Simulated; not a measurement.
YCo$_{3}$B$_{2}$ in space group P6/mmm (No. 191; Y on 1a, Co on 3g, B on 2c) at seven volumes, DFT-PBE with PAW potentials, shape and atoms relaxed at each. One row is withheld.

```csv
V (Å³/atom),P (GPa)
9.905,23.78
10.231,14.57
10.558,6.72
10.884,0.00
11.211,-5.74
11.537,?
11.864,-14.84
```

Q: Fit the shown pressures and predict the withheld one.

A: P = (3/2)B₀(x^(7/2) − x^(5/2))[1 + (3/4)(B′ − 4)(x − 1)] with x = (V₀/V)^(2/3). Least squares on the six rows gives V₀ = 10.884 Å³/atom, B₀ = 207 GPa, B′ = 4.23. At V = 11.537, x = 0.9619 and P = -10.66 GPa. The run itself gave -10.65 GPa.

The first step of the workflow began from a Materials Project structure, measured or hypothetical; the Crystallography Open Database files this formula in space group No. 191, but the cells were not matched. Its standing as an ambient phase is unchecked. The PBE relaxation kept the symmetry of its start; of distortions, only those at the zone centre were tested. The workflow began spin-polarised and lost its moments.

Potentials: the later of the program's two PAW sets.
